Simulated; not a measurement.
Each is relaxed and computed with an electronic-structure code at the LDA level (PAW). Which is the only metal?
A. SbSI, Pnma (Sb on 4c, S on 4c, I on 4c)
B. AgCl, rock salt
C. SrO, rock salt
D. LaSb, rock salt

D, LaSb, rock salt. LaSb: metal; AgCl: gap 0.63 eV (indirect); SrO: gap 3.12 eV (indirect); SbSI: gap 1.41 eV (indirect). Standing as an ambient phase not checked: LaSb, rock salt; SbSI, Pnma (Sb on 4c, S on 4c, I on 4c). Weakly bound layers, chains or molecules computed without a dispersion correction, so cells and soft constants are ill determined: SbSI, Pnma (Sb on 4c, S on 4c, I on 4c). All cells were relaxed under the symmetry of their starts (and spin orders); stability against distortions was not tested throughout. Rows with no word on spin ran without spin polarisation. Spin–orbit coupling is left out wherever it is not named.

Potentials: the later of the program's two PAW sets.
